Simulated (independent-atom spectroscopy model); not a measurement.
Electron backscattering and penetration of Rb₂TlBiF₆

Material: Rb₂TlBiF₆, density 4.834 g/cm³ (from a DFT-relaxed cell). Monte Carlo simulation with 6000 electron tracks, free-atom Dirac elastic cross sections and the Joy-Luo stopping power; no straggling, secondaries or channelling.

Beam tilt 0° from the normal.

| beam (keV) | backscatter coefficient | mean exit energy / beam energy | depth holding 99 % of tracks (nm) | median deposition depth (nm) | radius holding 90 % of exits (nm) |
| --- | --- | --- | --- | --- | --- |
| 3 | 0.36 | 0.72 | 120 | 34 | 53 |
| 10 | 0.37 | 0.74 | 690 | 200 | 340 |
| 30 | 0.41 | 0.75 | 3900 | 1100 | 2000 |

Run: 1.4 s of CPU time on 1 thread of Intel(R) Xeon(R) Processor @ 2.60GHz (shared host), peak memory 0.87 GiB.
